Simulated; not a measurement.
The relaxed structure here is a generated cell of SiW2: the first start was made by a random draw of sites in a space group, and the end was not matched to a known phase here, so it may be hypothetical.

A relaxed structure of SiW2. Level of theory: r2SCAN (plane waves to 500 eV, PAW, scalar-relativistic).

```cif
data_Si2W4
_chemical_formula_sum 'Si2 W4'
_space_group_name_H-M_alt 'P 1'
_space_group_IT_number 1
_cell_length_a 2.71833
_cell_length_b 7.20532
_cell_length_c 4.63917
_cell_angle_alpha 90.000
_cell_angle_beta 90.000
_cell_angle_gamma 90.000
loop_
_space_group_symop_operation_xyz
  'x, y, z'
loop_
_atom_site_label
_atom_site_type_symbol
_atom_site_fract_x
_atom_site_fract_y
_atom_site_fract_z
_atom_site_occupancy
Si1 Si 0.00000 0.50000 0.50000 1
Si2 Si 0.50000 0.00000 0.00000 1
W1 W 0.12087 0.32688 0.00000 1
W2 W 0.87913 0.67312 0.00000 1
W3 W 0.62087 0.17312 0.50000 1
W4 W 0.37913 0.82688 0.50000 1
```

Q: Determine the symmetry and give the standard cell with its independent sites.

A: Space group Pnnm (No. 58); a = 2.7183 Å, b = 7.2053 Å, c = 4.6392 Å, α = 90.00°, β = 90.00°, γ = 90.00°

```csv
atom,site,symmetry,x,y,z
Si,2d,..2/m,0.5000,0.0000,0.0000
W,4g,..m,0.1209,0.3269,0.0000
```

Q: Give the shortest distances between elements (the closest pairs, up to four, under 3.6 Å).

A: Si–W 2.57 Å; W–W 2.58 Å; Si–Si 2.72 Å.

```json
{
  "volume_per_atom": "15.14 Å³",
  "density": "14.47 g/cm³",
  "band_gap": "no gap (metallic)",
  "Density of states at the Fermi level": "about 0.42 states/eV/atom (0.05 eV Fermi–Dirac broadening, 17×7×10 k-mesh)"
}
```

No spin polarisation in the result.

The run could not lose the symmetry of its start, so the end can be a saddle point.
